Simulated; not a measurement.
Collinear states of CsPdO3

These are results of DFT r2SCAN, scalar-relativistic, plane waves, PAW, not measurements.

```
Cs Pd O
1.0
     4.19970    0.00000    0.00000
     0.00000    4.19970    0.00000
     0.00000    0.00000    4.19970
Cs Pd O
1 1 3
Direct
  0.00000 0.00000 0.00000
  0.50000 0.50000 0.50000
  0.50000 0.50000 0.00000
  0.50000 0.00000 0.50000
  0.00000 0.50000 0.50000
```

The plane-wave cutoff is 500 eV and the Γ-centred k-mesh is 8×8×8. The occupation rule is Gaussian smearing, 0.1 eV and the list of starting moments (μB, in atom order) is 0 1 0 1 1. The check for lower electronic states after the SCF is off.

All runs keep this geometry, which isn't relaxed for the lowest state (largest force there 0.000 eV/Å, pressure -4.5 GPa) and needn't be a stable compound; relaxing each order would shift the differences by some 10 meV/atom, going by the pressures and a bulk modulus of about 150 GPa. r2SCAN tends to overstate moments in metals, so a weak moment here may be absent in the real material. Site moments are spin moments in atom-centred spheres that scale with the neighbour distance. The states are those that the runs reached from these starts; a lower one can exist. No antiferromagnetic start is among these.

Problem. Starts tried: no spin; ferromagnetic. Which state comes out lowest, and what are the moments?

Solution. The lowest state is ferromagnetic, reached from the start “ferromagnetic”, with site moments (μB) Cs +0.08, Pd +0.49, O +0.49 (×3).

| start | ends | energy above lowest (meV/atom) | site moments (μB) | gap on mesh (eV) | P (GPa) |
| --- | --- | --- | --- | --- | --- |
| no spin | non-magnetic | 42.9 | none over 0.05 | metal | -7.4 |
| ferromagnetic | ferromagnetic | 0.00 | Cs +0.08, Pd +0.49, O +0.49 (×3) | metal | -4.5 |

Symmetry holds off the tilts and polar distortions that many cubic perovskites undergo.

Cost: 2 runs of about 1.7 core-minutes in all, on Arm Neoverse V2 (shared hosts).